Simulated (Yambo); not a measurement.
## How GW settings move the gap: CdCl2 monolayer

G0W0@PBEsol for a free-standing CdCl2 monolayer (symmetry P-3m1, slab cell 15.9 Å high) in Yambo. Reference settings: 6×6×1 Γ-centred k mesh, bands 5 to 101 and a 6 Ry block in the screening, 101 bands in G with the Bruneval-Gonze terminator, plasmon pole fitted at 27.2 eV, slab-truncated Coulomb interaction, stochastic integration of W near q = 0. The PBEsol gap Γ → Γ on this mesh is 4.00 eV; G0W0 gaps are taken between the same points.

```
change from the reference     G0W0 gap Γ → Γ (eV)  shift of the valence edge (eV)
----------------------------  -------------------  ------------------------------
reference settings                           7.06                           -1.65
42 bands in G                                7.10                           -1.54
50 bands in W                                7.23                           -1.60
pole fitted at 15 eV                         7.03                           -1.59
42 bands in G, no terminator                 7.06                           -1.00
```

The reference isn't shown to be the converged limit.

Spin-orbit splittings are left out.

Geometry relaxed with PBEsol; primitive cell a = 3.816 Å, b = 3.816 Å, c = 15.900 Å, α = 90.00°, β = 90.00°, γ = 120.00°.

This is a model layer cut from the bulk structure; whether it is stable on its own was not checked.

A shift is the quasiparticle energy of the state minus its PBEsol energy.
